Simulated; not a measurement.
Consider the following.

SiS₂:
```cif
data_S8Si4
_chemical_formula_sum 'Si4 S8'
_space_group_name_H-M_alt 'Ibam'
_space_group_IT_number 72
_space_group_name_Hall '-I 2 2c'
_cell_length_a 6.37202
_cell_length_b 11.10462
_cell_length_c 5.59247
_cell_angle_alpha 90.000
_cell_angle_beta 90.000
_cell_angle_gamma 90.000
loop_
_atom_site_label
_atom_site_type_symbol
_atom_site_symmetry_multiplicity
_atom_site_Wyckoff_symbol
_atom_site_fract_x
_atom_site_fract_y
_atom_site_fract_z
_atom_site_occupancy
Si1 Si 4 a 0.00000 0.00000 0.25000 1
S1 S 8 j 0.18139 0.10379 0.00000 1
```
(The calculation used a cell of 6 atoms; values per cell refer to that cell.)

This is the PBE-relaxed structure.

Q: All from DFT-PBE with PAW potentials, unless another level is named. Estimate the smallest direct gap on the standard path.

A: 3.41 eV.

Q: Next, the formation energy from the elements (no fitted shifts)?

A: -66 kJ/mol of atoms.

Q: Give the band gap.

A: 3.09 eV (indirect).

Symmetry was held in the PBE relaxation. The volume lies over 15 % above that of the usual cell of this phase: another minimum, or an error of the functional. A crystal of weakly bound chains computed without a dispersion correction: the cell and the soft elastic constants depend strongly on that. The references are the lowest solids computed at this level, not always the standard phases.

Potentials: the later of the program's two PAW sets.
